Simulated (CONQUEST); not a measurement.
Input and output of a self-consistent single point for TiO₂ (Pnnm, 6 atoms in the cell; from Materials Project mp-2657, changed as shown) (CONQUEST).

All values come from this method and carry its errors: LDA (PW92), numerical atomic orbitals double-zeta with polarisation (the shipped basis), PseudoDojo norm-conserving potentials made for LDA run with CONQUEST 1.3.

The change in words: lattice vector a scaled by 0.99. Reference geometry (P4_2/mnm):
```yaml
crystal:
  lattice:
    - [4.59064, 0.00000, 0.00000]
    - [0.00000, 4.59064, 0.00000]
    - [0.00000, 0.00000, 2.95329]
  atoms:
    - { symbol: Ti, position: [0.50000, 0.50000, 0.00000] }
    - { symbol: Ti, position: [0.00000, 0.00000, 0.50000] }
    - { symbol: O, position: [0.69568, 0.69568, 0.50000] }
    - { symbol: O, position: [0.30432, 0.30432, 0.50000] }
    - { symbol: O, position: [0.80432, 0.19568, 0.00000] }
    - { symbol: O, position: [0.19568, 0.80432, 0.00000] }
```

Reference input (self-consistent single point, DFT, LDA (PW92), numerical atomic orbitals double-zeta with polarisation (the shipped basis), PseudoDojo norm-conserving potentials made for LDA): basis = DZP; Diag.MPMeshX, Y, Z = 4 4 6; potentials = PseudoDojo norm-conserving LDA; Grid.GridCutoff = 175 Ha; DM.SolutionMethod = diagon; Diag.kT = 0.000367 Ha; Diag.GammaCentred = true; minE.SCTolerance = 1.0e-06; SC.MaxIters = 100; SC.LinearMixingFactor = 0.5; AtomMove.TypeOfRun = static. This run's input differs from it in these lines:

```diff
@@ -28,3 +28,3 @@
 # file: coords.dat
-     8.675052337      0.000000000      0.000000000
+     8.588302569      0.000000000      0.000000000
      0.000000000      8.675052337      0.000000000
```

Log, with long lists cut:

```
    new_SC_potl: Starting.  Tolerance:  0.10000E-05

    PulayMixSC: Starting Pulay mixing, A_up =  0.500 A_dn =  0.500
    PulayMixSC: Spin non-polarised calculation.
          Harris-Foulkes Energy            :      -185.332175433313665 Ha
          (TS=0 as O(N) or entropic contribution is negligible)
          DFT Total Energy                 :      -184.334800565690898 Ha
          Total number of electrons        :        47.999999999999289
    PulayMixSC: Pulay iteration     1 residual:              0.97548E-02
          Harris-Foulkes Energy            :      -185.430823569234917 Ha
   [... lines left out ...]
          (TS=0 as O(N) or entropic contribution is negligible)
          DFT Total Energy                 :      -185.040263157683967 Ha
          Total number of electrons        :        48.000009002194318
    PulayMixSC: Pulay iteration     8 residual:              0.25350E-05
          Harris-Foulkes Energy            :      -185.040263209820068 Ha
          (TS=0 as O(N) or entropic contribution is negligible)
          DFT Total Energy                 :      -185.040263201907209 Ha
          Total number of electrons        :        48.000009004690156
    PulayMixSC: Pulay iteration     9 residual:              0.83995E-06
    PulayMixSC: Reached SCF tolerance of  0.83995E-06 after      9 iterations
      | Number of electrons      =        48.000009
      |* band energy as 2Tr[K.H] =       -45.969959819225991 Ha
      |  screened ion-ion energy =      -143.252994439149603 Ha
      |  Ha correction           =        -0.036532350532250 Ha
      |  XC correction           =         4.219173275376117 Ha
      |* Harris-Foulkes energy   =      -185.040263209820068 Ha
      |* DFT total energy        =      -185.040263201907209 Ha
      |  estimated accuracy      =        -0.000000007912860 Ha

    force: Forces on atoms (Ha/a0)
    force:  Atom   X              Y              Z
    force:     1   0.0000000000  -0.0000000000  -0.0000000000
    force:     2  -0.0000000000   0.0000000000   0.0000000000
   [... lines left out ...]
    force:     6  -0.0005726172   0.0011373659   0.0000000000

    force: Maximum force :        0.00113737(Ha/a0) on atom         6 in y direction
    force: Force Residual:        0.00103971 Ha/a0
    force: Total stress:          1.69347524     2.99550660     4.24529154 GPa
    force: Average pressure:     -2.97809113 GPa

    force: Finished force
    get_E_and_F: Change in energy during last step of electronic optimisation:  0.13016E-07
```

The run converged in 9 iterations. CONQUEST prints the stress tensor with tension positive. Against the reference run the free energy goes down by 2.1 meV/atom, the pressure goes from -5.08 to -2.98 GPa and the gap on the mesh goes from 1.675 to 1.690 eV.

The program uses no crystal symmetry, so grid and mesh can part values that symmetry would make equal. The atom-centred basis is finite, which shifts total energies, pressures and gaps against plane waves. The structure comes from a collection of computed structures, made at another level of theory; the collection holds predicted forms beside known ones. Its lattice was then scaled.

Cost on one core: roughly 70 core-seconds.
